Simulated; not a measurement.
Relaxed hypothetical MoTe$_{2}$ (fluorite type, space group Fm-3m):

```
CELL_PARAMETERS angstrom
      0.00000     3.28038     3.28038
      3.28038     0.00000     3.28038
      3.28038     3.28038     0.00000
ATOMIC_POSITIONS crystal
  Mo 0.00000 0.00000 0.00000
  Te 0.25000 0.25000 0.25000
  Te 0.75000 0.75000 0.75000
```

Scan: atom 1 (Mo, nearest neighbour Te at 2.841 Å; its periodic images, 4.6 Å or more away, move with it) is displaced along Cartesian [110], direction (0.707, 0.707, 0.000) in Cartesian axes, by s. The other atoms stay.

All values below come from PBEsol (plane waves to 420 eV, PAW, scalar-relativistic). k mesh 10×10×10 (Γ-centred), Fermi-Dirac smearing 0.05 eV. The energy includes the smearing's −TS. With partly filled bands, energies and forces of such displacements shift with the k mesh and the smearing. MoTe2 is run without spin polarisation. MoTe2 was placed on the fluorite prototype; in this space group it isn't among the measured cells at hand, so it is a hypothetical phase, unless it forms under other conditions. MoTe2 was relaxed with its symmetry unable to fall. Spin-orbit coupling is left out, though Te is heavy. ΔE is measured from the undisplaced structure.

Successive frames, forces in eV/Å:

| frame | ΔE (eV/cell) | F on Mo1 | F on Te2 | F on Te3 |
|---|---|---|---|---|
| s = 0.000 Å | 0.000 | (0.000, 0.000, 0.000) | (0.000, 0.000, 0.000) | (0.000, 0.000, 0.000) |
| s = 0.170 Å | 0.078 | (-0.707, -0.707, 0.000) | (0.354, 0.354, 0.208) | (0.354, 0.354, -0.208) |
| s = 0.340 Å | 0.376 | (-1.859, -1.859, 0.000) | (0.929, 0.929, 0.868) | (0.929, 0.929, -0.868) |

Q: What are the energy and the forces in the next frame, s = 0.510 Å?

A: ΔE (eV/cell) = 1.015.

| atom | Fx | Fy | Fz |
|---|---|---|---|
| Mo1 | -3.542 | -3.542 | 0.000 |
| Te2 | 1.771 | 1.771 | 2.105 |
| Te3 | 1.771 | 1.771 | -2.105 |

(For displaced atoms, the force is minus the slope of the energy, and its curvature is a force constant, which sets phonon frequencies.)
